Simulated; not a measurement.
Input:

BeAlNO:
```yaml
crystal:
  lattice:
    - [3.00177, 0.00000, 0.00000]
    - [-1.50089, 2.59961, 0.00000]
    - [0.00000, 0.00000, 4.68585]
  atoms:
    - { symbol: Al, position: [0.33333, 0.66667, 0.51151] }
    - { symbol: Be, position: [0.66667, 0.33333, 0.99044] }
    - { symbol: O, position: [0.33333, 0.66667, 0.11384] }
    - { symbol: N, position: [0.66667, 0.33333, 0.63419] }
```

This is the PBE-relaxed structure. Cartesian axes are those of the cell as given.

### Question
All from the unnamed program at the PBE level (PAW), unless another level is named. Give the hole effective mass, band 2 of 2 at the edge.

### Answer
0.34 along x, 9.3 along z (mₑ).

### Question
Predict the band gap.

### Answer
4.37 eV (direct).

### Question
And the formation energy from the elements (no fitted shifts)?

### Answer
-1.88 eV/atom.

### Question
Give the electron effective mass.

### Answer
0.39, 0.39, 0.46 mₑ (principal values).

### Question
And the valence-band maximum?

### Answer
at Γ.

Space group P3m1. The start of the workflow was typed in or built on a structure type; neither database checked (COD, Materials Project) lists it. Whether it is the stable phase at ambient conditions was not checked. Symmetry was held in the PBE relaxation; its stability against distortions is not shown here. The references are the lowest solids computed at this level, not always the standard phases (solids in place of the gases).

Potentials: the earlier of the program's two PAW sets.
